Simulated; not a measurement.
Two-dimensional Cu, first-principles data

Cu:
```
CELL_PARAMETERS angstrom
      2.38744     0.00000     0.00000
     -1.19372     2.06759     0.00000
      0.00000     0.00000    26.00000
ATOMIC_POSITIONS crystal
  Cu 0.00000 0.00000 0.50000
```
Free-standing layer in the xy plane with vacuum along z and no interaction between images.

Method: r²SCAN+D4 (plane waves, PAW). Lattice and atoms are relaxed at this level; other levels are named.

Structure:

```yaml
In-plane lattice: a = 2.387 Å
distance_between_the_outermost_nuclei: 0.00 Å
```

Electronic structure:

```yaml
electronic_character: metallic
work_function: roughly 4.7 to 4.9 eV
```

The work function is not converged with the k-mesh: the Fermi level lies 4.90 eV below the vacuum level on a 30×30 mesh and 4.72 eV below it on a 48×48 mesh.

Space group P6/mmm (flat triangular-type). The layer was typed in or built on a layer type; whether it exists free-standing was not checked. It is flat by the symmetry kept. The r²SCAN+D4 relaxation kept the symmetry of its start; its stability against distortions is not shown here. No spin polarisation was allowed. The pairwise dispersion correction was not fitted to metals.

Potentials: the later of the program's two PAW sets.
